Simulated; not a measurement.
The relaxed structure here is a generated cell of Bi2Te3: the first start was made by placing the elements on the sites of a structure type, and the end was not matched to a known phase here, so it may be hypothetical. Known forms of Bi2Te3 include space group No. 166.

A relaxed structure of Bi$_{2}$Te$_{3}$. Space group P4/mbm (No. 127). All values below come from PBEsol (plane waves to 420 eV, PAW, scalar-relativistic).

```xyz
10
Lattice="8.6461 0.0000 0.0000 0.0000 8.6461 0.0000 0.0000 0.0000 4.1061" Properties=species:S:1:pos:R:3 pbc="T T T"
Te     4.3231     4.3231     0.0000
Te     0.0000     0.0000     0.0000
Te     5.5449     1.2219     2.0530
Te     1.2219     3.1012     2.0530
Te     7.4242     5.5449     2.0530
Te     3.1012     7.4242     2.0530
Bi     7.1348     2.8117     0.0000
Bi     2.8117     1.5114     0.0000
Bi     5.8344     7.1348     0.0000
Bi     1.5114     5.8344     0.0000
```

```json
{
  "volume_per_atom": "30.69 Å³",
  "density": "8.66 g/cm³",
  "band_gap": "no gap (metallic)",
  "Density of states at the Fermi level": "about 0.58 states/eV/atom (0.05 eV Fermi–Dirac broadening, 6×6×11 k-mesh)",
  "shortest_distances": "Bi–Te 3.04 Å; Te–Te 3.46 Å",
  "k-mesh": "6×6×11"
}
```

Band energies at high-symmetry points (eV from the Fermi level; labels of this space group; no spin-orbit coupling), from −5 eV up to 4.8 eV:

```csv
point,energies
Γ,-4.74 -4.30 -4.30 -3.20 -3.00 -2.42 -2.42 -2.32 -2.00 -1.79 -1.79 -1.79 -1.79 -1.36 -0.44 -0.32 -0.31 -0.31 -0.23 0.13 0.30 1.49 1.49 2.22 2.31 2.31 2.49 3.16 3.88 3.88 3.92 4.34
X,-4.69 -4.69 -3.58 -3.58 -3.33 -3.33 -2.73 -2.73 -2.03 -2.03 -1.45 -1.45 -1.19 -1.19 -0.33 -0.33 -0.06 -0.06 0.90 0.90 1.35 1.35 1.66 1.66 2.06 2.06 2.77 2.77 3.24 3.24 4.20 4.20
M,-3.90 -3.90 -3.11 -3.11 -2.45 -2.45 -2.05 -2.05 -0.99 -0.99 -0.90 -0.90 -0.11 -0.11 -0.09 -0.09 0.23 0.23 1.42 1.42 1.69 1.69 1.94 1.94 2.64 2.64 3.57 3.57 4.17 4.17
Z,-4.98 -4.98 -4.27 -4.27 -3.79 -3.71 -2.33 -2.33 -1.80 -1.77 -1.29 -1.22 -1.12 -1.12 -0.83 -0.83 -0.50 -0.28 -0.13 0.12 1.00 1.00 2.09 2.28 2.28 4.11 4.36 4.69 4.69
R,-3.56 -3.56 -3.52 -3.52 -3.02 -3.02 -2.53 -2.53 -2.06 -2.06 -1.89 -1.89 -0.76 -0.76 0.02 0.02 1.47 1.47 1.94 1.94 2.34 2.34 2.71 2.71 3.83 3.83 4.78 4.78
A,-4.56 -4.56 -4.54 -4.54 -4.51 -4.51 -3.99 -3.99 -3.89 -3.89 -2.14 -2.14 -1.89 -1.89 -1.05 -1.05 -0.88 -0.88 -0.43 -0.43 0.88 0.88 2.41 2.41 2.71 2.71 2.92 2.92 3.57 3.57
```

No spin polarisation in the result.

The run could not lose the symmetry of its start: the end is stationary, and may be a saddle point rather than a minimum.
